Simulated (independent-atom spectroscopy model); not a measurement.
## Electron backscattering and penetration of Ti

Material: Ti, density 4.5 g/cm³ (from a cell in the Crystallography Open Database). Monte Carlo simulation with 6000 electron tracks, free-atom Dirac elastic cross sections and the Joy-Luo stopping power; no straggling, secondaries or channelling.

Beam tilt 30° from the normal.

| beam (keV) | backscatter coefficient | mean exit energy / beam energy | depth holding 99 % of tracks (nm) | median deposition depth (nm) | radius holding 90 % of exits (nm) |
| --- | --- | --- | --- | --- | --- |
| 2 | 0.30 | 0.68 | 49 | 15 | 27 |
| 15 | 0.30 | 0.68 | 1200 | 380 | 750 |
| 30 | 0.29 | 0.67 | 4000 | 1200 | 2500 |

Run: 2.0 s of CPU time on 1 thread of Intel(R) Xeon(R) Processor @ 2.60GHz (shared host), peak memory 0.87 GiB.
